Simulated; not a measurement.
```yaml
crystal:
  lattice:
    - [0.0, 3.5934316444, 3.5934316444]
    - [3.5934316444, 0.0, 3.5934316444]
    - [3.5934316444, 3.5934316444, 0.0]
  atoms:
    - { symbol: Cm, position: [0.0, 0.0, 0.0], spin: 7.0 }
    - { symbol: Cl, position: [0.25, 0.25, 0.25] }
    - { symbol: Cl, position: [0.75, 0.75, 0.75] }
basis:
  ecutwfc: 420
  ecutrho_ratio: 4
kpoints:
  mp_grid: { grid: [4, 4, 4] }
hamiltonian:
  xc: lda
scf:
  occupations: { method: gaussian, width: 0.05 }
output:
  forces: true
  stress: true
  eigenvalues: true
  populations: true
magnetization:
  spin_polarized: true
```

Q: What does this input ask for?

A: It asks for a single-point calculation of CmCl2 with LDA (scalar-relativistic), a cutoff of 420 eV (density cutoff 4 times that), a Γ-centred 4×4×4 mesh and Gaussian smearing of 0.05 eV, with collinear spin, starting moments 7.00, 0.00, 0.00 μB on the atoms in order. Forces, stress and eigenvalues are wanted, and also Löwdin populations.

Q: How large is the problem?

A: 32 valence electrons, 1837 plane waves at Γ, 48 symmetry operations and 8 irreducible k-points; it took 12 SCF iterations in all.

Launched as:
```sh
dft run input.yaml --threads 4 --pin off --max-ram 4096MiB --backend cpu --events-out ev --progress --plain --runs-dir out
```

Q: About how long does the run take on 4 threads of Arm Neoverse N1, with other jobs on the host, and how much memory does it need?

A: About 3.4 s, with a peak of 0.39 GiB.

This is a trial structure made by placing the elements on a prototype's sites, so it needn't be the stable form.
